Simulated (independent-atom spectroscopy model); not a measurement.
## Al₂InN₃: microprobe k-ratios

Material: Al₂InN₃, density 4.917 g/cm³ (from a DFT-relaxed cell). k-ratios are calculated against notional pure-element standards by Monte Carlo with 8000 tracks; absorption is included, secondary fluorescence is not, and H to Be give no line. Absorption of lines under 1 keV comes from tables that are poor there, so their k-ratios are uncertain by tens of per cent; lines near an edge of the matrix are ill-defined too.

Beam 25 keV at normal incidence, take-off angle 52.5°.

```
 line  mass share (%)  k-ratio  k / mass fraction  escaping fraction  mean depth (nm)
Al Kα            25.6    0.138               0.54               0.41              880
In Lα            54.5    0.483               0.89               0.81              810
 N Kα            19.9    0.103               0.52               0.16              930
```

Run: 1.1 s of CPU time on 1 thread of Intel(R) Xeon(R) Processor @ 2.60GHz (shared host), peak memory 0.87 GiB. The time includes the standards where they had not yet been cached.
